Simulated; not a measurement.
TaS2:
```xyz
3
Lattice="3.3708 0.0000 0.0000 -1.6854 2.9192 0.0000 0.0000 0.0000 6.0139" Properties=species:S:1:pos:R:3 pbc="T T T"
Ta     0.0000     0.0000     0.0000
S      1.6854     0.9731     4.4973
S      0.0000     1.9461     1.5166
```

Relaxed with r²SCAN+D4.

Q: Which orbitals make up the states near the Fermi level in plane-wave PAW r²SCAN+D4?

A: Within 0.5 eV of the Fermi level: Ta 5d 71 %, S 3p 25 %. Projections are on Löwdin-orthogonalised atomic valence shells; empty p or d shells of many metals are not among them.

Q: Tabulate the density of states.

A: States/eV per cell of 3 atoms, in 0.25 eV bins, energy from the Fermi level.

| E (eV) | total | S 3p | Ta 5d | S 3s |
|---|---|---|---|---|
| -7.85 | 0.00 | 0.00 | 0.00 | 0.00 |
| -7.60 | 0.00 | 0.00 | 0.00 | 0.00 |
| -7.35 | 0.00 | 0.00 | 0.00 | 0.00 |
| -7.10 | 0.64 | 0.37 | 0.17 | 0.01 |
| -6.85 | 0.99 | 0.58 | 0.25 | 0.03 |
| -6.60 | 1.20 | 0.72 | 0.29 | 0.05 |
| -6.35 | 1.76 | 1.08 | 0.41 | 0.07 |
| -6.10 | 1.83 | 1.14 | 0.45 | 0.09 |
| -5.85 | 2.11 | 1.41 | 0.52 | 0.08 |
| -5.60 | 3.17 | 2.31 | 0.66 | 0.07 |
| -5.35 | 2.53 | 1.72 | 0.54 | 0.12 |
| -5.10 | 1.80 | 1.18 | 0.47 | 0.06 |
| -4.85 | 1.56 | 1.02 | 0.43 | 0.04 |
| -4.60 | 3.47 | 2.21 | 1.02 | 0.14 |
| -4.35 | 5.21 | 3.29 | 1.67 | 0.14 |
| -4.10 | 4.46 | 2.81 | 1.42 | 0.14 |
| -3.85 | 1.85 | 1.25 | 0.45 | 0.09 |
| -3.60 | 1.64 | 1.26 | 0.27 | 0.06 |
| -3.35 | 2.14 | 1.75 | 0.27 | 0.06 |
| -3.10 | 2.36 | 1.92 | 0.30 | 0.07 |
| -2.85 | 2.35 | 1.96 | 0.27 | 0.06 |
| -2.60 | 2.61 | 2.22 | 0.28 | 0.04 |
| -2.35 | 1.91 | 1.61 | 0.24 | 0.02 |
| -2.10 | 0.99 | 0.82 | 0.14 | 0.01 |
| -1.85 | 0.74 | 0.62 | 0.10 | 0.01 |
| -1.60 | 0.41 | 0.34 | 0.05 | 0.00 |
| -1.35 | 0.22 | 0.18 | 0.04 | 0.00 |
| -1.10 | 0.33 | 0.13 | 0.18 | 0.01 |
| -0.85 | 0.70 | 0.19 | 0.46 | 0.02 |
| -0.60 | 0.88 | 0.24 | 0.58 | 0.02 |
| -0.35 | 1.03 | 0.29 | 0.69 | 0.02 |
| -0.10 | 1.29 | 0.33 | 0.89 | 0.02 |
| 0.15 | 1.98 | 0.42 | 1.47 | 0.02 |
| 0.40 | 1.13 | 0.29 | 0.80 | 0.01 |
| 0.65 | 1.03 | 0.30 | 0.69 | 0.00 |
| 0.90 | 1.47 | 0.46 | 0.95 | 0.01 |
| 1.15 | 1.50 | 0.44 | 0.98 | 0.01 |
| 1.40 | 1.49 | 0.43 | 1.00 | 0.01 |
| 1.65 | 1.58 | 0.41 | 1.11 | 0.01 |
| 1.90 | 1.69 | 0.37 | 1.25 | 0.01 |
| 2.15 | 1.87 | 0.31 | 1.48 | 0.01 |
| 2.40 | 1.90 | 0.23 | 1.58 | 0.01 |
| 2.65 | 2.10 | 0.24 | 1.69 | 0.01 |
| 2.90 | 1.94 | 0.17 | 1.60 | 0.00 |
| 3.15 | 0.16 | 0.02 | 0.13 | 0.00 |
| 3.40 | 0.59 | 0.18 | 0.32 | 0.03 |
| 3.65 | 2.92 | 0.98 | 1.49 | 0.12 |
| 3.90 | 3.19 | 1.15 | 1.56 | 0.10 |
| 4.15 | 2.26 | 0.86 | 1.10 | 0.07 |
| 4.40 | 1.42 | 0.47 | 0.64 | 0.06 |
| 4.65 | 1.43 | 0.39 | 0.54 | 0.08 |

Space group P-3m1 (CdI2 type). This is a known high-temperature phase of the composition, computed here at zero pressure and temperature. Symmetry was held in the r²SCAN+D4 relaxation; whether a distortion lowers the energy is not shown. The run is not spin-polarised. With an odd number of electrons in the cell and no spin polarisation, the count alone makes it a metal. Spin–orbit coupling is left out wherever it is not named.

Potentials: the earlier of the program's two PAW sets. The files were generated under PBE; for other functionals the program regenerates the frozen cores, and for LDA and PBEsol the local potential too.
